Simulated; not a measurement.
Input:

Input:
```yaml
crystal:
  lattice:
    - [2.7724359836, 0.0, 0.0]
    - [0.0, 2.7724359836, 0.0]
    - [0.0, 0.0, 2.7724359836]
  atoms:
    - { symbol: Be, position: [0.0, 0.0, 0.0] }
    - { symbol: Pd, position: [0.5, 0.5, 0.5] }
kpoints:
  mp_grid: { grid: [15, 15, 15] }
  band_path:
    path:
      - [[0.0, 0.0, 0.0], [0.0, 0.5, 0.0], [0.5, 0.5, 0.0], [0.0, 0.0, 0.0], [0.5, 0.5, 0.5], [0.0, 0.5, 0.0]]  # Γ-X-M-Γ-R-X
      - [[0.5, 0.5, 0.5], [0.5, 0.5, 0.0]]  # R-M
    npoints: 18
basis: { xc_grid: 2 }
hamiltonian:
  xc: lda
  pseudopotentials: { kind: paw }
scf:
  n_extra_bands: 8
  convergence: { dr2_threshold: 0.0000000001 }
  occupations: { method: gaussian, width: 0.1 }
checkpoint: { write: metal.run }
output:
  forces: true
  stress: true
  eigenvalues: true
  cutoff_correction: 700 eV
  dos:
    e_range: [-15.0, 12.0]
    de: 0.05
    nscf_kmesh: { grid: [22, 22, 22] }
    projected: { site_lists: { cell: [Be, Pd] } }
```

Output (shortened):

```
Pseudopotential: Be, paw, valence charge 2
Pseudopotential: Pd, paw, valence charge 18
Functional definition: SPW92
Crystal: 2 atoms, lattice volume = 21.310 Å³
Basis set: ecut = 420 eV, 437 PW (Γ), exchange–correlation on 40×40×40 points (8 copies of the dense FFT grid, shifted against one another)
Bands: 18, of which v1, the nominal top of the filled ones, is band 10 counted from 1 (9 counted from 0)
Symmetry: 48 space group operations
Space group: Pm-3m (ITA 221), of the structure as read, at distance tolerance 2.8e-5 Å
k-points: 120 of 3375
SCF iter   1: F=—  HF=-6934.091979 eV  |F-HF|=—  |Δ(HF+E_count)|=         —  Δρ=9.53e-3  dr2=1.63e-2  ethr=1.77e-3  ⟨swp⟩=5.0  Hψ=11240  notcnv=0  defer=34
preconditioner: auto → none
SCF iter   2: F=—  HF=-6934.089082 eV  |F-HF|=—  |Δ(HF+E_count)|=   2.90e-3  Δρ=5.03e-3  dr2=4.74e-3  ethr=8.17e-5  ⟨swp⟩=1.0  Hψ=3120  notcnv=0  defer=72
SCF iter   3: F=—  HF=-6934.087989 eV  |F-HF|=—  |Δ(HF+E_count)|=   1.09e-3  Δρ=2.93e-4  dr2=1.12e-5  ethr=2.37e-5  ⟨swp⟩=1.9  Hψ=2301  notcnv=0  defer=72
SCF iter   4: F=—  HF=-6934.087985 eV  |F-HF|=—  |Δ(HF+E_count)|=   3.46e-6  Δρ=5.14e-5  dr2=2.51e-7  ethr=5.61e-8  ⟨swp⟩=2.3  Hψ=2823  notcnv=0  defer=72
SCF iter   5: F=—  HF=-6934.087982 eV  |F-HF|=—  |Δ(HF+E_count)|=   3.03e-6  Δρ=3.26e-6  dr2=7.33e-10  ethr=1.25e-9  ⟨swp⟩=2.0  Hψ=2445  notcnv=0  defer=72
SCF iter   6: F=-6934.087982 eV  HF=-6934.087982 eV  |F-HF|=8.19e-12  |Δ(HF+E_count)|=  6.66e-10  Δρ=5.18e-7  dr2=2.12e-11  ethr=1.00e-12  ⟨swp⟩=7.8  Hψ=8660  notcnv=0
SCF 1 converged in 6 iterations: F = -6934.087982 eV  dr2 = 2.12e-11
NSCF: frozen V_eff on 110 k-points
NSCF: frozen V_eff on 364 k-points
SCF converged after 6 iterations
Free energy (F): -6934.087982 eV
Harris-Foulkes:  -6934.087982 eV  (|F-HF|=8.19e-12)
Internal energy: -6934.082919 eV  (E = F + TS)
E sigma→0 (E₀):  -6934.085450 eV
Entropy (-TS):   -0.005063 eV (-2.532 meV/atom)
Estimated correction to a cutoff of 700 eV: -0.001920 eV
Fermi energy:    17.607883 eV
--- Per-component energies (eV) ---
  E_band       = -179.568040
  E_kinetic    = 535.959124
  E_local      = -2152.792097  (includes V_loc(G=0)·N_el)
  E_nonlocal   = 225.850040
  E_hartree    = 889.439105
  E_xc         = -189.081561
  E_vxc        = -234.547527  (∫ρ·V_xc dr)
  E_paw        = -3677.433160  (= ΣΔE_a)
  E_vpaw       = -332.915811  (= ΣTr[D̂ρ^β])
  E_aug_tail   = 0.000209  (compensation charges beyond the density's cutoff)
  E_ewald      = -2566.735599
  E_core_change = 0.711021  (= ΣΔE_core)
  E_smearing   = -0.005063  (= −TS)
  E_closure    = 0.000000  (closes the sum)
  Σ components = -6934.087982   (vs F -6934.087982, Δ=0.00e0)
  [band-id]    e_kinetic+e_local+e_nonlocal+2·e_hartree+e_vxc+e_vpaw+e_augmentation_tail = -179.567854   (vs E_band -179.568040, Δ=1.87e-4)
--- Forces (eV/Å), atoms counted from 1 ---
  atom   1  Be     0.00000000     0.00000000     0.00000000
  atom   2  Pd     0.00000000     0.00000000     0.00000000
  max |Σ_I F_I| component: 0.0 eV/Å
--- Stress (GPa, compression-positive) ---
        0.010406       0.000000       0.000000
        0.000000       0.010406       0.000000
        0.000000       0.000000       0.010406
  P = ⅓ Tr σ = 0.0104 GPa (0.104 kbar)
--- Band table (eV; the first three rows and the last of 120) ---
  k-point 0: bands = ["-67.8331", "-33.5205", "-33.5205", "-33.5205", "7.6092", "11.6524", "11.6524", "15.1688", "15.1688", "15.1688", "22.9429", "22.9429", "22.9429", "32.3090", "32.3090", "34.9854", "41.0141", "41.0141"]
  k-point 1: bands = ["-67.8323", "-33.5298", "-33.5197", "-33.5197", "7.6978", "11.6731", "11.7010", "15.0748", "15.0748", "15.1754", "22.6175", "23.1164", "23.1164", "32.1376", "32.6286", "35.0253", "40.9096", "40.9096"]
  k-point 2: bands = ["-67.8302", "-33.5561", "-33.5175", "-33.5175", "7.9550", "11.7322", "11.8411", "14.8246", "14.8246", "15.1938", "21.7951", "23.6048", "23.6048", "31.6753", "33.2574", "35.2847", "39.9442", "39.9442"]
  k-point 119: bands = ["-67.7826", "-33.6851", "-33.6849", "-33.6849", "10.8444", "10.8761", "10.8761", "16.2635", "16.2635", "22.2216", "22.6415", "23.0867", "23.0867", "24.9084", "24.9084", "25.4008", "31.3860", "48.7145"]
```

Cost: about 9 core-seconds (a rough figure) on shared cores.

The workflow started from a Materials Project entry (that database holds measured and hypothetical structures alike); the Crystallography Open Database files this formula in space group No. 221, but the cells were not matched. Its standing as an ambient phase is unchecked. Symmetry was held in the LDA relaxation; of distortions, only those at the zone centre were tested. The run is not spin-polarised. Spin–orbit coupling is left out wherever it is not named.

Potentials: the later of the program's two PAW sets.

The program is a plane-wave DFT code.
